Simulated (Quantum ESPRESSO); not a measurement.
## Band energies of InSe monolayer

```xyz
4
Lattice="4.0041 0.0000 0.0000 -2.0020 3.4676 0.0000 0.0000 0.0000 19.6000" Properties=species:S:1:pos:R:3 pbc="T T T"
Se     0.0000     0.0000    -2.6651
Se     0.0000     0.0000     2.6651
In     0.0000     2.3118    -1.3870
In     0.0000     2.3118     1.3870
```

PBE (stringent potentials; pw.x of Quantum ESPRESSO, ONCV potentials, without SOC); path ΓMKΓ; energies in eV from the valence-band maximum.

| k (1/Å) | point | band 41 | band 42 | band 43 | band 44 | band 45 | band 46 | band 47 | band 48 |
|---|---|---|---|---|---|---|---|---|---|
| 0.00 | Γ | -0.48 | -0.48 | -0.41 | -0.41 | -0.08 | 1.68 | 2.87 | 5.09 |
| 0.11 |  | -0.75 | -0.66 | -0.54 | -0.45 | -0.04 | 1.91 | 3.10 | 4.84 |
| 0.23 |  | -1.29 | -1.15 | -0.68 | -0.58 | -0.01 | 2.36 | 3.55 | 4.42 |
| 0.34 |  | -1.89 | -1.58 | -0.87 | -0.75 | -0.01 | 2.72 | 3.39 | 4.60 |
| 0.45 |  | -2.38 | -1.77 | -1.08 | -0.94 | -0.09 | 2.85 | 2.93 | 4.90 |
| 0.57 |  | -2.66 | -1.77 | -1.27 | -1.11 | -0.27 | 2.59 | 2.76 | 4.65 |
| 0.68 |  | -2.71 | -1.69 | -1.43 | -1.25 | -0.55 | 2.41 | 2.59 | 4.43 |
| 0.79 |  | -2.61 | -1.61 | -1.52 | -1.34 | -0.83 | 2.34 | 2.44 | 4.29 |
| 0.91 | M | -2.55 | -1.57 | -1.56 | -1.37 | -0.95 | 2.33 | 2.39 | 4.23 |
| 1.01 |  | -2.55 | -1.69 | -1.68 | -1.40 | -0.95 | 2.44 | 2.52 | 4.35 |
| 1.12 |  | -2.62 | -2.03 | -1.88 | -1.40 | -0.95 | 2.64 | 2.79 | 4.56 |
| 1.22 |  | -2.84 | -2.43 | -1.94 | -1.36 | -0.98 | 2.70 | 3.03 | 4.23 |
| 1.32 |  | -3.07 | -2.72 | -1.85 | -1.32 | -1.04 | 2.62 | 3.17 | 4.11 |
| 1.43 | K | -3.16 | -2.83 | -1.78 | -1.30 | -1.10 | 2.57 | 3.21 | 4.10 |
| 1.52 |  | -3.08 | -2.75 | -1.87 | -1.32 | -1.02 | 2.62 | 3.20 | 4.10 |
| 1.62 |  | -2.87 | -2.55 | -2.07 | -1.38 | -0.83 | 2.77 | 3.17 | 4.08 |
| 1.71 |  | -2.58 | -2.29 | -2.26 | -1.47 | -0.60 | 2.96 | 3.18 | 4.09 |
| 1.81 |  | -2.45 | -2.21 | -1.93 | -1.58 | -0.38 | 3.14 | 3.19 | 4.18 |
| 1.90 |  | -2.47 | -1.82 | -1.68 | -1.57 | -0.20 | 3.19 | 3.28 | 4.33 |
| 2.00 |  | -2.32 | -1.71 | -1.44 | -1.24 | -0.08 | 3.11 | 3.45 | 4.43 |
| 2.09 |  | -2.01 | -1.63 | -1.10 | -0.95 | -0.02 | 2.91 | 3.71 | 4.28 |
| 2.19 |  | -1.58 | -1.37 | -0.83 | -0.71 | 0.00 | 2.60 | 3.89 | 4.08 |
| 2.29 |  | -1.10 | -0.98 | -0.64 | -0.54 | -0.01 | 2.22 | 3.45 | 4.50 |
| 2.38 |  | -0.67 | -0.59 | -0.52 | -0.44 | -0.05 | 1.85 | 3.04 | 4.91 |
| 2.48 | Γ | -0.48 | -0.48 | -0.41 | -0.41 | -0.08 | 1.68 | 2.87 | 5.09 |

The PBE gap is indirect, 1.67 eV, from 73 % of the way from K to Γ to Γ; the smallest direct gap is 1.75 eV. Another valence extremum on the path lies within 0.02 eV, too close to call. The valence-band maximum lies 5.94 eV below the vacuum level.

Spin-orbit splittings are left out.

Geometry relaxed with PBEsol.
